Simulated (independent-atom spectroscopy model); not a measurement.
# Li₂NiO₂F: electron-excited X-ray lines

Material: Li₂NiO₂F, density 3.961 g/cm³ (from a DFT-relaxed cell). Line intensities are computed for a thin foil, without absorption or detector efficiency. Only a fixed set of main lines is modelled (Kα, Kβ; from Sc Lℓ, Lη, Lα, Lβ1-4,6,15, Lγ1-3; from Gd Mα and Mβ, which are rough), and Siegbahn partners within 80 eV are merged at their weighted mean. Lines under 0.5 % are left out.

Conditions: 80 keV beam, spectrum up to 20 keV.

Peaks as energy (keV) (assignment, relative intensity): 0.525 (O Kα1,2, 100.0), 0.677 (F Kα1,2, 56.2), 0.743 (Ni Lℓ, 6.5), 0.760 (Ni Lη, 1.6), 0.851 (Ni Lα1,2, 87.2), 0.868 (Ni Lβ1, 24.0), 0.940 (Ni Lβ3,4, 4.6), 7.472 (Ni Kα1,2, 76.9), 8.265 (Ni Kβ1,3, 10.4).

Task: How do the shares of the listed intensity compare with the atomic fractions?

Result: Ni: 57.5 % of the intensity, 16.7 % of the atoms; O: 27.2 % of the intensity, 33.3 % of the atoms; F: 15.3 % of the intensity, 16.7 % of the atoms. Ionisation cross sections and fluorescence yields differ from line to line. No peak is listed for Li (not excited, outside the range or under the cut).
